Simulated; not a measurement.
Total density of states per atom from PBEsol (plane waves, PAW), in 0.25 eV bins, energy from the Fermi level:

(E (eV), states/eV/atom): (-7.85, 0.15); (-7.60, 0.20); (-7.35, 0.31); (-7.10, 0.36); (-6.85, 0.37); (-6.60, 0.39); (-6.35, 0.42); (-6.10, 0.38); (-5.85, 0.29); (-5.60, 0.25); (-5.35, 0.61); (-5.10, 1.74); (-4.85, 1.84); (-4.60, 1.27); (-4.35, 0.74); (-4.10, 0.54); (-3.85, 0.43); (-3.60, 0.35); (-3.35, 0.29); (-3.10, 0.25); (-2.85, 0.21); (-2.60, 0.18); (-2.35, 0.13); (-2.10, 0.12); (-1.85, 0.15); (-1.60, 0.21); (-1.35, 0.23); (-1.10, 0.26); (-0.85, 0.27); (-0.60, 0.27); (-0.35, 0.29); (-0.10, 0.30); (0.15, 0.32); (0.40, 0.34); (0.65, 0.36); (0.90, 0.39); (1.15, 0.44); (1.40, 0.50); (1.65, 0.44); (1.90, 0.52); (2.15, 0.61); (2.40, 0.70); (2.65, 0.80); (2.90, 0.77); (3.15, 0.84); (3.40, 0.93); (3.65, 0.91); (3.90, 0.79); (4.15, 1.29); (4.40, 0.32); (4.65, 0.29)

Q: Pick the material that matches.
(A) CdO, rock salt
(B) BeTe, rock salt
(C) TaC, rock salt
(D) ReC, CsCl type

A: C, TaC, rock salt. Within 0.5 eV of the Fermi level: Ta 5d 69 %, C 2p 25 %. Projections are on Löwdin-orthogonalised atomic valence shells; empty p or d shells of many metals are not among them.

Space group Fm-3m (rock salt). The PBEsol relaxation kept the symmetry of its start. The run is not spin-polarised. Spin–orbit coupling is left out wherever it is not named.

Potentials: the earlier of the program's two PAW sets. The files were generated under PBE; for other functionals the program regenerates the frozen cores, and for LDA and PBEsol the local potential too.
